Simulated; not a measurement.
ZnCu:
Space group Fd-3m, origin choice 1 (No. 227); a = 5.8445 Å, b = 5.8445 Å, c = 5.8445 Å, α = 90.00°, β = 90.00°, γ = 90.00°

| atom | site | symmetry | x | y | z |
|---|---|---|---|---|---|
| Cu | 8b | -43m | 0.5000 | 0.5000 | 0.5000 |
| Zn | 8a | -43m | 0.0000 | 0.0000 | 0.0000 |
(The calculation used a cell of 4 atoms; values per cell refer to that cell.)

Relaxed with r²SCAN.

Problem. Tabulate the valence density and the electron localisation function along the shortest Cu–Cu contact (2.53 Å), r²SCAN (plane waves, PAW).

Solution. 

```
distance from Cu (Å)  density (e/Å³)   ELF
--------------------  --------------  ----
0.25                           40.46  0.58
0.38                           18.68  0.32
0.51                            7.41  0.18
0.63                            2.91  0.14
0.76                            1.25  0.15
0.89                            0.59  0.16
1.01                            0.37  0.17
1.14                            0.30  0.20
1.27                            0.27  0.22
1.39                            0.30  0.20
1.52                            0.37  0.17
1.65                            0.59  0.16
1.77                            1.25  0.15
1.90                            2.91  0.14
2.02                            7.41  0.18
2.15                           18.68  0.32
2.28                           40.46  0.58
```

The density is the valence pseudo-density with augmentation charge, so density and ELF within about 1 Å of a nucleus are not all-electron values.

The start of the workflow was typed in or built on a structure type; neither database checked (COD, Materials Project) lists it. It is not the phase usual at ambient conditions (space group No. 221). Symmetry was held in the r²SCAN relaxation; whether a distortion lowers the energy is not shown. No spin polarisation was allowed.

Potentials: the earlier of the program's two PAW sets. The files were generated under PBE; for other functionals the program regenerates the frozen cores, and for LDA and PBEsol the local potential too.
